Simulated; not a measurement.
Computed with DFT PBEsol, scalar-relativistic, plane waves, PAW.

Plane waves to 420 eV, a k mesh through Γ of 12×12×12 on the computed 4-atom cell and Gaussian smearing (0.10 eV); no spin polarisation.

Structure with the computed forces (eV/Å) in the last three columns:

```xyz
4
Lattice="3.7642 0.0386 0.0386 0.0386 3.7642 0.0386 0.0386 0.0386 3.7642" Properties=species:S:1:pos:R:3:forces:R:3 pbc="T T T" pressure_GPa=28.28
Ti   -0.0857   -0.0857   -0.0857    1.6390    1.6390    1.6390
Ru    2.1436    1.8232   -0.0396   -3.2540   -0.5230    2.1380
Ru    1.8232   -0.0396    2.1436   -0.5230    2.1380   -3.2540
Ru   -0.0396    2.1436    1.8232    2.1380   -3.2540   -0.5230
```

Stress tensor (GPa, compression positive):

```
28.28 -3.13 -3.13
-3.13 28.28 -3.13
-3.13 -3.13 28.28
```

Spin polarisation was left out, and a magnetic state may lie lower.

The PBEsol single point behind this (4 atoms in its input) needed 40 s (wall time) on one thread (processor not recorded). The program was a development build.
